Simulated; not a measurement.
Input:

Input:
```yaml
crystal:
  lattice:
    - [3.7078319343, 0.0, 0.0]
    - [0.0, 3.7078319343, 0.0]
    - [0.0, 0.0, 3.7078319343]
  atoms:
    - { symbol: Tb, position: [0.5, 0.5, 0.5] }
    - { symbol: Hg, position: [0.0, 0.0, 0.0] }
kpoints:
  mp_grid: { grid: [11, 11, 11] }
hamiltonian:
  xc: r2scan
  pseudopotentials: { kind: paw }
magnetization: { spin_polarized: true }
scf:
  occupations: { method: gaussian, width: 0.1 }
checkpoint: { read: metal.run }
output: { write_density: true, elf: true, volumetric_format: npy }
```

Output (shortened):

```
Pseudopotential: Tb, paw, valence charge 19
Pseudopotential: Hg, paw, valence charge 20
Functional definition: r2SCAN
Crystal: 2 atoms, lattice volume = 50.975 Å³
Basis set: ecut = 500 eV, 1309 PW (Γ), exchange–correlation on 120×120×120 points (64 copies of the dense FFT grid, shifted against one another)
Bands: 28, of which v1, the nominal top of the filled ones, is band 20 counted from 1 (19 counted from 0)
Symmetry: 48 space group operations
Space group: Pm-3m (ITA 221), of the structure as read, at distance tolerance 3.7e-5 Å
k-points: 56 of 1331
Stability of the state it starts from, as read at its close in the collinear treatment (another_mixer)
Starting moments: ...; this step starts from the density that it was given
iter 1 solved again at ethr=2.78e-8 eV; its pass at ethr=3.10e-3 eV (dr2=1.08e-5 eV) is discarded
SCF iter   1: F=—  HF=-23785.857670 eV  |F-HF|=—  |Δ(HF+E_count)|=         —  Δρ=1.38e-6 (↑2.84e-7 ↓1.38e-6)  dr2=8.92e-10  dr2_τ=1.06e-11  dr2_m=2.07e-10  M=6.627 μB ∫|m|=6.633 μB  β_m=1.20  ethr=2.78e-8  ⟨swp⟩=4.0  Hψ=22187  notcnv=0
preconditioner: auto → Kerker (q_TF=auto, 2.609 Å⁻¹)
spin=Collinear: Kerker preconditioning applied to the charge; magnetization (m = ρ↑ − ρ↓) channel mixes plain (no charge-response kernel on spin).
SCF iter   2: F=-23785.857670 eV  HF=-23785.857670 eV  |F-HF|=2.99e-9  |Δ(HF+E_count)|=   9.26e-9  Δρ=2.66e-6 (↑4.69e-7 ↓2.66e-6)  dr2=2.18e-9  dr2_τ=8.21e-12  dr2_m=1.07e-9  M=6.627 μB ∫|m|=6.633 μB  ethr=2.29e-12  ⟨swp⟩=6.7  Hψ=12514  notcnv=0
SCF 1 converged in 2 iterations: F = -23785.857670 eV  dr2 = 2.18e-9
Crystal: 2 atoms, lattice volume = 50.975 Å³
Symmetry: 8 space group operations
k-points: 186 of 1331
iter 1 solved again at ethr=5.59e-12 eV; its pass at ethr=2.56e-6 eV (dr2=2.18e-9 eV) is discarded
SCF iter   1: F=—  HF=-23785.857670 eV  |F-HF|=—  |Δ(HF+E_count)|=         —  Δρ=2.66e-6 (↑4.69e-7 ↓2.66e-6)  dr2=2.18e-9  dr2_τ=8.20e-12  dr2_m=1.07e-9  M=6.627 μB ∫|m|=6.633 μB  ethr=5.59e-12  ⟨swp⟩=1.0  Hψ=51222  notcnv=0
preconditioner: auto → Kerker (q_TF=auto, 2.609 Å⁻¹)
spin=Collinear: Kerker preconditioning applied to the charge; magnetization (m = ρ↑ − ρ↓) channel mixes plain (no charge-response kernel on spin).
SCF iter   2: F=—  HF=-23785.857654 eV  |F-HF|=—  |Δ(HF+E_count)|=   1.57e-5  Δρ=3.85e-5 (↑3.85e-5 ↓1.57e-5)  dr2=3.27e-7  dr2_τ=1.02e-8  dr2_m=8.44e-8  M=6.627 μB ∫|m|=6.633 μB  ethr=2.56e-6  ⟨swp⟩=1.3  Hψ=36122  notcnv=0
SCF iter   3: F=—  HF=-23785.857670 eV  |F-HF|=—  |Δ(HF+E_count)|=   1.57e-5  Δρ=2.00e-5 (↑3.11e-6 ↓2.00e-5)  dr2=2.09e-7  dr2_τ=1.66e-10  dr2_m=3.85e-8  M=6.628 μB ∫|m|=6.633 μB  ethr=2.15e-9  ⟨swp⟩=1.5  Hψ=23587  notcnv=0
SCF iter   4: F=-23785.857670 eV  HF=-23785.857670 eV  |F-HF|=2.11e-9  |Δ(HF+E_count)|=   2.48e-8  Δρ=2.13e-6 (↑2.94e-7 ↓2.13e-6)  dr2=2.13e-9  dr2_τ=2.03e-12  dr2_m=4.78e-10  M=6.627 μB ∫|m|=6.633 μB  ethr=2.56e-10  ⟨swp⟩=1.0  Hψ=22320  notcnv=0
an SCF along what the orbitals of the run's state read of its open shells (or to have them read …
Stability not checked (another_mixer)
SCF converged after 2 iterations
Magnetization: 6.6274 μB (22.8137 up, 16.1863 down)
Absolute magnetization: 6.6349 μB (∫|ρ↑−ρ↓|, with the PAW one-centre terms)
Spin contamination: 0.0282 ħ² per cell (⟨S²⟩ above its minimum at these occupations)
Per-site moments (μB) at R_I (Å): [(6.265084223620861, 1.324569117327635), (0.03716573604032464, 1.324569117327635)]
Free energy (F): -23785.857670 eV
Harris-Foulkes:  -23785.857670 eV  (|F-HF|=2.99e-9)
Internal energy: -23785.847987 eV  (E = F + TS)
E sigma→0 (E₀):  -23785.852828 eV
Entropy (-TS):   -0.009683 eV (-4.842 meV/atom)
Fermi energy:    15.099638 eV
--- Per-component energies (eV) ---
  E_band       = -406.484914
  E_kinetic    = 959.277155
  E_local      = -5133.557289  (includes V_loc(G=0)·N_el)
  E_nonlocal   = 725.619650
  E_hartree    = 2131.985910
  E_xc         = -391.288745
  E_vxc        = -520.461075  (∫ρ·V_xc dr)
  E_paw        = -16702.015044  (= ΣΔE_a)
  E_vpaw       = -734.799628  (= ΣTr[D̂ρ^β])
  E_aug_tail   = 0.000378  (compensation charges beyond the density's cutoff)
  E_vtau       = 33.461368  (kinetic-family band-sum trace: ∫τ·v_τ [+ j·A + Jᵃ·Aᵃ] dr)
  E_ewald      = -5376.139900
  E_core_change = 0.269898  (= ΣΔE_core)
  E_smearing   = -0.009683  (= −TS)
  E_closure    =  0.000000  (closes the sum)
  Σ components = -23785.857670   (vs F -23785.857670, Δ=0.00e0)
  [band-id]    e_kinetic+e_local+e_nonlocal+2·e_hartree+e_vxc+e_vpaw+e_augmentation_tail+e_vtau = -406.487620   (vs E_band -406.484914, Δ=-2.71e-3)
--- Band table (eV; the first three rows and the last of 112) ---
  k-point 0 ↑: bands = ["-102.7188", "-50.5029", "-50.5029", "-50.5029", "-33.5841", "-9.3487", "-9.3487", "-9.3487", "6.6944", "6.9817", "6.9817", "7.6276", "7.6276", "7.6276", "9.1471", "9.1471", "9.1471", "9.1585", "9.1585", "9.1585", "10.4332", "14.9903", …
  k-point 1 ↑: bands = ["-102.7188", "-50.5031", "-50.5029", "-50.5029", "-33.5830", "-9.3725", "-9.3472", "-9.3472", "6.8186", "6.9927", "7.0294", "7.6154", "7.6154", "7.6301", "9.1431", "9.1518", "9.1518", "9.1613", "9.1613", "9.1614", "10.4363", "14.9701", …
  k-point 2 ↑: bands = ["-102.7188", "-50.5037", "-50.5028", "-50.5028", "-33.5802", "-9.4358", "-9.3431", "-9.3431", "7.0222", "7.0620", "7.2815", "7.5832", "7.5832", "7.6369", "9.1338", "9.1639", "9.1639", "9.1692", "9.1692", "9.1696", "10.4448", "14.7087", …
  k-point 55 ↓: bands = ["-102.6943", "-50.4800", "-50.4800", "-50.4800", "-30.2303", "-7.1836", "-7.1836", "-7.1834", "7.3488", "7.3704", "7.3704", "8.0360", "8.0360", "12.0980", "13.4921", "13.4921", "13.7025", "14.9997", "15.2993", "15.2993", "15.2993", …
```

Cost: around 5 core-minutes (rough) on shared cores.

The first step of the workflow began from a Materials Project structure, measured or hypothetical; the Crystallography Open Database files this formula in space group No. 221, but the cells were not matched. Whether it is the stable phase at ambient conditions was not checked. The r²SCAN relaxation kept the symmetry of its start; whether a distortion lowers the energy is not shown. The run started spin-polarised; its starting moments are left out of the input and log above. Spin order of the final state: ferromagnetic, the only order run, not a proven ground state. The cell computed holds one magnetic atom, so no antiferromagnetic order was within reach. The 4f shell is in the valence, and the state reached may lie above the lowest one. Other orbital occupations within this spin state were not tried. No Hubbard U is applied. Spin–orbit coupling is left out wherever it is not named.

Potentials: the later of the program's two PAW sets.

The program is a plane-wave DFT code.
